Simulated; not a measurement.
Relaxed-ion elastic tensor of K₂Sn₂O₃ in space group I2_13 (No. 199; K on 8a, Sn on 8a, O on 12b) in GPa (Voigt order), plane-wave PAW LDA; density 4.51 g/cm³, 19.13 Å³ per atom.

|  | 1 | 2 | 3 | 4 | 5 | 6 |
|---|---|---|---|---|---|---|
| 1 | 51.7 | 20.8 | 20.8 | 0.0 | 0.0 | 0.0 |
| 2 | 20.8 | 51.7 | 20.8 | 0.0 | 0.0 | 0.0 |
| 3 | 20.8 | 20.8 | 51.7 | 0.0 | 0.0 | 0.0 |
| 4 | 0.0 | 0.0 | 0.0 | 23.7 | 0.0 | 0.0 |
| 5 | 0.0 | 0.0 | 0.0 | 0.0 | 23.7 | 0.0 |
| 6 | 0.0 | 0.0 | 0.0 | 0.0 | 0.0 | 23.7 |

Q: Is the crystal mechanically stable?

A: Yes: the smallest eigenvalue of C is 23.7 GPa.

Q: Work out the Voigt, Reuss and Hill averages.

A: K_V = 31.1, K_R = 31.1, K_H = 31.1; G_V = 20.4, G_R = 19.5, G_H = 20.0 GPa.

Q: Give Young's modulus, Poisson's ratio, Pugh's ratio and the universal anisotropy index.

A: E = 9KG/(3K + G) = 49.3 GPa; ν = 0.24; K/G = 1.56 (brittle by the Pugh limit of 1.75); A_U = 5G_V/G_R + K_V/K_R − 6 = 0.22.

Q: Estimate the sound speeds and the Debye temperature.

A: v_l = √((K + 4G/3)/ρ) = 3580 m/s, v_t = √(G/ρ) = 2100 m/s, mean 2330 m/s; Θ = (h/k)(3n/4πV)^(1/3) v_m = 260 K.

Q: Give the Zener ratio and Young's modulus along [100], [110] and [111].

A: A = 2C44/(C11 − C12) = 1.53; 1/E = S11 − 2(S11 − S12 − S44/2)Γ with Γ = 0, 1/4, 1/3 gives 39.8, 51.3, 56.7 GPa.

Q: Solve the Christoffel equation for the three sound speeds along [100], [110], [111].

A: Eigenvalues of C_ijkl n_j n_l equal ρv² (piezoelectric stiffening left out). In km/s, slowest first: [100] 2.29, 2.29, 3.39; [110] 1.85, 2.29, 3.65; [111] 2.01, 2.01, 3.73.

The workflow started from a Materials Project entry (that database holds measured and hypothetical structures alike); the Crystallography Open Database copy checked does not list it. COD files the formula under space group No. 166, so this cell is another polymorph or a model. Whether it is the stable phase at ambient conditions was not checked. Symmetry was held in the LDA relaxation; phonons on a q-mesh show no instability. Scalar-relativistic: spin–orbit coupling is off unless named, which matters more the heavier the elements.

Potentials: the later of the program's two PAW sets.
